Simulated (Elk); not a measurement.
## VPt: a sweep of one setting

```yaml
crystal:
  lattice:
    - [1.37178, 0.79200, 4.46449]
    - [-1.37178, 0.79200, 4.46449]
    - [0.00000, -1.58399, 4.46449]
  atoms:
    - { symbol: V, position: [0.50000, 0.50000, 0.50000] }
    - { symbol: Pt, position: [0.00000, 0.00000, 0.00000] }
```

Atoms are numbered in the order listed.

The cell is the one relaxed in the Materials Project (mp-1216236), not relaxed further here; entries there can be hypothetical.

Spin polarisation is left out, and whether a magnetic state lies lower isn't shown here.

No spin–orbit coupling, which matters for the heavy atoms here.

Sphere radii of the base run: V 2.05, Pt 2.39 bohr.

Theory: Elk 11.2.3 with local patches, DFT, PBE, all-electron APW+lo, Dirac cores, scalar-relativistic bands.

Settings: a Γ-centred 12×12×12 k mesh, Fermi–Dirac smearing of 0.0816 eV, R·Kmax = 8 on the mean sphere radius, lmax = 10, no spin polarisation; no run of a second program bears this one out, and levels, gaps and moments can depend on Elk's basis and start. One setting is then changed at a time.

```tsv
basis extension	free energy less the base's (meV/atom)	Vzz V1 (10²¹ V/m²)	V1 1s below the Fermi level (eV)	charge in the sphere of V1 (e)	loops	basis size at Γ
as above (base)	0.0	0.83	5357.90	20.734	20	197
conduction local orbitals added	-1.2	1.11	5357.90	20.734	20	313
nxoapwlo = 1 (LAPW in place of APW)	38.6	0.96	5358.05	20.731	20	197
linearisation energies follow the Fermi level	-0.7	0.83	5357.90	20.734	20	197
```

Timing: 4 timed runs behind this (inputs of 2 atoms) took 3.5 to 5 min of wall time each, on one thread of Arm Neoverse N1 (where recorded). Launch command of the longest: `OMP_NUM_THREADS=1 elk`. Some hosts were shared, so the times are rough.
